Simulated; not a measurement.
# ZrO$_{2}$: computed property card

ZrO2:
```
ZrO2
1.0
   10.40298     0.00000     0.00000
    0.00000     3.48651     0.00000
    0.00000     0.00000     3.77177
Zr O
4 8
Direct
  0.88017   0.75000   0.75124
  0.11983   0.25000   0.24876
  0.61983   0.25000   0.25124
  0.38017   0.75000   0.74876
  0.21595   0.75000   0.38700
  0.78405   0.25000   0.61300
  0.28405   0.25000   0.88700
  0.71595   0.75000   0.11300
  0.47254   0.75000   0.25882
  0.52746   0.25000   0.74118
  0.02746   0.25000   0.75882
  0.97254   0.75000   0.24118
```

Space group Pnma (No. 62); conventional cell a = 10.4030 Å, b = 3.4865 Å, c = 3.7718 Å, α = 90.00°, β = 90.00°, γ = 90.00°.

Method: r²SCAN in a plane-wave PAW code. Structure relaxed to zero pressure with the same functional. Other levels are named where they apply.

**Cell and energy**

```json
{
 "volume_per_atom": "11.40 Å³",
 "density": "5.98 g/cm³",
 "Formation energy from the elements (no fitted shifts)": "-3.69 eV/atom"
}
```

**Electronic structure**

```json
{
 "band_gap": "4.02 eV (indirect)",
 "valence_band_maximum": "at Γ",
 "conduction_band_minimum": "off the standard path, at k = (0.401, 0.307, 0.000) in fractions of the reciprocal vectors",
 "smallest_direct_gap_on_the_standard_path": "4.34 eV",
 "electron_effective_mass": "0.89, 0.89, 4.9 mₑ (principal values)",
 "Electron effective mass with spin–orbit coupling": "0.84, 0.93, 6.8 mₑ (principal values)",
 "hole_effective_mass": "1.2 along y, 1.6 along z (mₑ)",
 "Hole effective mass with spin–orbit coupling": "1.2 along y, 1.6 along z (mₑ)",
 "HSE06 gap on the r²SCAN cell": "5.12 eV",
 "Gap with spin–orbit coupling": "4.01 eV"
}
```

**Charges**

```json
{
  "bader_charges": "Zr +2.69, O -1.36 to -1.34 e"
}
```

The workflow started from a Materials Project entry (that database holds measured and hypothetical structures alike); the Crystallography Open Database copy checked does not list it. It is not the phase usual at ambient conditions (space group No. 14). The cell was relaxed with r²SCAN under the symmetry of its start; its stability against distortions is not shown here. No spin polarisation was allowed. The references are the lowest solids computed at this level, not always the standard phases (solids in place of the gases). Spin–orbit coupling is left out wherever it is not named.

Potentials: the later of the program's two PAW sets.
